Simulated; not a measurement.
An elastic tensor (GPa, Voigt order, standard axes) from the unnamed program at the PBEsol level (PAW):

```
 342  85.7  85.0   0.0   0.0   0.0
85.7   342  85.0   0.0   0.0   0.0
85.0  85.0   347   0.0   0.0   0.0
 0.0   0.0   0.0  87.8   0.0   0.0
 0.0   0.0   0.0   0.0  87.8   0.0
 0.0   0.0   0.0   0.0   0.0  88.9
```

Pick the material that matches.
A. HfSiO4, I4_1/amd (Hf on 4a, Si on 4b, O on 16h)
B. SiO2, rutile
C. SiO2, P4_12_12 (Si on 4a, O on 8b)
D. Sr2ZrTiO6, P4/mmm (Pearson symbol tP10)

D, Sr2ZrTiO6, P4/mmm (Pearson symbol tP10)

The start of the workflow was typed in or built on a structure type; neither database checked (COD, Materials Project) lists it. Its standing as an ambient phase is unchecked. Symmetry was held in the PBEsol relaxation. At this level the phase is dynamically unstable (imaginary phonons). The workflow began spin-polarised and lost its moments.

Potentials: the earlier of the program's two PAW sets. The files were generated under PBE; for other functionals the program regenerates the frozen cores, and for LDA and PBEsol the local potential too.
